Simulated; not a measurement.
Here is the system:

AuBr:
Space group I4₁/amd, origin choice 1 (No. 141); a = b = 7.1598 Å, c = 9.1980 Å, α = β = γ = 90.00°

```tsv
atom	site	symmetry	x	y	z
Au	8c	.2/m.	0.0000	0.2500	0.1250
Br	8e	2mm.	0.0000	0.0000	0.3029
```
(The calculation used a cell of 8 atoms; values per cell refer to that cell.)

This is the r²SCAN-relaxed structure.

Q: All from r²SCAN in a plane-wave PAW code, unless another level is named. Give the gap with spin–orbit coupling.

A: 2.09 eV.

Q: Predict the HSE06 gap on the r²SCAN cell.

A: 2.86 eV.

Q: Next, the hole effective mass with spin–orbit coupling?

A: 0.24, 1.3, 1.3 mₑ (principal values).

Q: Give the weight of the valence-edge state by species (Voronoi cells).

A: Au 79 %, Br 21 %.

Q: What about the valence-band maximum?

A: at Γ.

Space group I4_1/amd. The workflow started from an entry of the Crystallography Open Database (COD), which files this formula under 2 space groups. Whether it is the stable phase at ambient conditions was not checked. Symmetry was held in the r²SCAN relaxation; whether a distortion lowers the energy is not shown. Spin–orbit coupling is left out wherever it is not named.

Potentials: the later of the program's two PAW sets.
